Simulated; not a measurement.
K2MgH4 in space group I4/mmm (No. 139; K on 4e, Mg on 2a, H on 4c, H on 4e) at seven volumes, HSE06 (plane waves, PAW), shape and atoms relaxed at each. One row is withheld.

| V (Å³/atom) | P (GPa) | gap on the k-mesh (eV) |
|---|---|---|
| 14.254 | 2.75 | 4.73 |
| 14.724 | 1.69 | 4.65 |
| 15.194 | ? | ? |
| 15.664 | 0.00 | 4.50 |
| 16.134 | -0.64 | 4.43 |
| 16.604 | -1.16 | 4.36 |
| 17.073 | -1.56 | 4.29 |

Problem. Fit the shown pressures and predict the withheld one.

Solution. P = (3/2)B₀(x^(7/2) − x^(5/2))[1 + (3/4)(B′ − 4)(x − 1)] with x = (V₀/V)^(2/3). Least squares on the six rows gives V₀ = 15.664 Å³/atom, B₀ = 22.9 GPa, B′ = 5.22. At V = 15.194, x = 1.0205 and P = 0.76 GPa. The run itself gave 0.78 GPa.

Problem. Do the same for the gap.

Solution. A parabola in y = ln(V/V₀) gives E_g = 4.50 + (-2.4)y + (0)y² eV; at y = -0.0305 that is 4.57 eV. The run gave 4.57 eV.

The workflow started from a Materials Project entry (that database holds measured and hypothetical structures alike); the Crystallography Open Database files this formula in space group No. 139, but the cells were not matched. Its standing as an ambient phase is unchecked. Symmetry was held in the HSE06 relaxation; whether a distortion lowers the energy is not shown.

Potentials: the later of the program's two PAW sets.
